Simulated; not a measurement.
# How far is this Li₄ZrN₂ from the hull?

These are results of DFT PBE, scalar-relativistic, plane waves, PAW, not measurements. All cells share a 420 eV cutoff and Γ-centred k meshes spaced about 0.3 Å⁻¹ or finer (0.25 for metals, 2π included). No spin polarisation.

Formation energies are uncorrected and refer to the elements' standard structures at the same level (N₂ as a molecule).

These are static total energies at zero pressure.

The competitors are the elements and 6 reference phases of this chemical system (from databases or known types: Li2ZrN2, Li3N, Zr2N, Zr3N2, Zr3N4, ZrN), relaxed at the same level; other known phases may be missing.

The candidate was reached from: a cell proposed by chemical analogy.

```xyz
7
Lattice="3.3087 0.0000 0.0000 -1.6543 2.8654 0.0000 0.0000 0.0000 9.0425" Properties=species:S:1:pos:R:3 pbc="T T T"
Li    1.6543    0.9551    1.9871
Li    0.0000    1.9103    3.5003
Li    0.0000    1.9103    7.0555
Li    1.6543    0.9551    5.5422
Zr    0.0000    0.0000    0.0000
N     0.0000    1.9103    1.2441
N     1.6543    0.9551    7.7985
```

Problem. Into what would it decompose?

Solution. Its formation energy is -0.711 eV/atom. The lowest competing mixture at this composition is this:

```
  phase      space group             source  share of atoms  ΔE_f (eV/atom)
     Li                -            element          0.2857         -0.0036
Li2ZrN2  P-3m1 (No. 164)  Materials Project          0.7143          -1.135
```

The lowest database cell of Li (-0.0036) lies slightly below the reference, hence the non-zero entry.

The mixture lies at -0.812 eV/atom, and the candidate lies 101 meV/atom above it. The candidate matches no cell in the subsets of the Crystallography Open Database and the Materials Project at hand. It is metastable at best. Phonons aren't part of this comparison.
